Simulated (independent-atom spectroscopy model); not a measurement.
**X-ray reflectivity of Pt / IrO₂ / Si₃N₄ / SiC**

Calculated: specular X-ray reflectivity by Parratt recursion with Névot-Croce roughness and Henke factors; no beam divergence or background; θ is the grazing angle of incidence, not 2θ. Photon energy 8047.8 eV; layers from the top.

| layer | density (g/cm³) | thickness (nm) | roughness of its top (nm) |
| --- | --- | --- | --- |
| Pt | 18.97 | 12.7 | 0.11 |
| IrO₂ | 11.49 | 52.8 | 0.5 |
| Si₃N₄ | 2.84 | 6.35 | 0.67 |
| SiC | 3.21 | substrate | 0.7 |

| θ (°) | log₁₀ R |
| --- | --- |
| 0.06 | -0.01 |
| 0.07 | -0.01 |
| 0.08 | -0.01 |
| 0.09 | -0.01 |
| 0.1 | -0.02 |
| 0.11 | -0.02 |
| 0.12 | -0.02 |
| 0.13 | -0.02 |
| 0.14 | -0.02 |
| 0.15 | -0.02 |
| 0.16 | -0.03 |
| 0.17 | -0.03 |
| 0.18 | -0.03 |
| 0.19 | -0.03 |
| 0.2 | -0.03 |
| 0.21 | -0.04 |
| 0.22 | -0.04 |
| 0.23 | -0.04 |
| 0.24 | -0.04 |
| 0.25 | -0.04 |
| 0.26 | -0.05 |
| 0.27 | -0.05 |
| 0.28 | -0.05 |
| 0.29 | -0.05 |
| 0.3 | -0.06 |
| 0.31 | -0.06 |
| 0.32 | -0.06 |
| 0.33 | -0.06 |
| 0.34 | -0.07 |
| 0.35 | -0.07 |
| 0.36 | -0.07 |
| 0.37 | -0.08 |
| 0.38 | -0.08 |
| 0.39 | -0.09 |
| 0.4 | -0.09 |
| 0.41 | -0.10 |
| 0.42 | -0.10 |
| 0.43 | -0.11 |
| 0.44 | -0.11 |
| 0.45 | -0.12 |

Away from its ends the grid shows no minima deeper than 0.02 in log₁₀ R, and log₁₀ R is -0.1 at 0.45°.
